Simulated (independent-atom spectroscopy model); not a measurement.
# X-ray reflectivity of Ni / Si

Calculated: specular X-ray reflectivity by Parratt recursion with Névot-Croce roughness and Henke factors; no beam divergence or background; θ is the grazing angle of incidence, not 2θ. Photon energy 10000 eV; layers from the top.

| layer | density (g/cm³) | thickness (nm) | roughness of its top (nm) |
| --- | --- | --- | --- |
| Ni | 8.74 | 4.19 | 0.38 |
| Si | 2.33 | substrate | 0.8 |

(θ (°), log₁₀ R): (0.100, -0.03), (0.150, -0.06), (0.200, -0.23), (0.250, -0.41), (0.300, -0.57), (0.350, -0.75), (0.400, -0.93), (0.450, -1.12), (0.500, -1.32), (0.550, -1.54), (0.600, -1.78), (0.650, -2.03), (0.700, -2.31), (0.750, -2.61), (0.800, -2.93), (0.850, -3.23), (0.900, -3.43), (0.950, -3.50), (1.000, -3.48), (1.050, -3.46), (1.100, -3.45), (1.150, -3.48), (1.200, -3.53), (1.250, -3.61), (1.300, -3.70), (1.350, -3.81), (1.400, -3.93), (1.450, -4.06), (1.500, -4.19), (1.550, -4.32), (1.600, -4.44), (1.650, -4.55), (1.700, -4.64), (1.750, -4.72), (1.800, -4.79), (1.850, -4.85), (1.900, -4.92), (1.950, -4.99), (2.000, -5.06), (2.050, -5.14), (2.100, -5.22), (2.150, -5.31), (2.200, -5.39), (2.250, -5.48), (2.300, -5.57), (2.350, -5.66), (2.400, -5.74), (2.450, -5.83), (2.500, -5.91), (2.550, -6.00), (2.600, -6.08), (2.650, -6.16), (2.700, -6.25), (2.750, -6.33), (2.800, -6.42), (2.850, -6.50), (2.900, -6.59), (2.950, -6.68), (3.000, -6.76), (3.050, -6.85)

The reflectivity stays below one half from 0.25° on. Away from its ends the grid shows 1 minimum deeper than 0.02 in log₁₀ R, and log₁₀ R is -6.9 at 3.05°.
